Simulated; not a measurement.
Energies of structures of WC at several levels, each column relative to the first row (P-6m2, hP2, AFLOW prototype AB_hP2_187_d_a (B_h, as in WC)), in eV/atom. Geometries are relaxed with r2SCAN (plane waves to 500 eV, PAW, scalar-relativistic) unless a column says relaxed; all runs are the program, PAW (cutoffs: PBEsol, relaxed 420 eV). Columns compare only within themselves.

| structure | r2SCAN | PBEsol, relaxed |
|---|---|---|
| P-6m2, hP2, AFLOW prototype AB_hP2_187_d_a (B_h, as in WC) | 0.00 | 0.00 |
| Fm-3m, cF8, rock salt type | +0.49 | (withheld) |
| Pm-3m, cP2, CsCl type | +0.97 | (withheld) |
| P2₁3, cP8, AFLOW prototype AB_cP8_198_a_a (B20, as in FeSi) | +0.99 | (withheld) |

Question: Some entries are withheld; supply them.

Answer: 
- Fm-3m, cF8, rock salt type, PBEsol, relaxed: +0.45
- Pm-3m, cP2, CsCl type, PBEsol, relaxed: +0.89
- P2₁3, cP8, AFLOW prototype AB_cP8_198_a_a (B20, as in FeSi), PBEsol, relaxed: +0.94

At PBEsol, relaxed the lowest of those computed is still P-6m2, hP2, AFLOW prototype AB_hP2_187_d_a (B_h, as in WC). Against r2SCAN, PBEsol moves these energy differences by -0.08 to -0.04 eV/atom and the volumes by -1.7 % to -1.2 %.

Probably no minimum, since a slightly shaken restart fell lower: Pm-3m, cP2, CsCl type (by 0.97 eV/atom, to P-6m2). 2 runs with a doubtful electronic state, a coarser numerical grid, an end not at rest or a source that can't be used are left out. 1 generated cell of layers, chains or molecules, poorly bound without dispersion, is left out. Each run could gain symmetry but not lose that of its start, so entries can be saddle points. All of these are generated cells (placed on structure types, drawn at random, substituted or restacked) that were not matched to a known phase here. Static energies at zero pressure. No spin polarisation in the result.
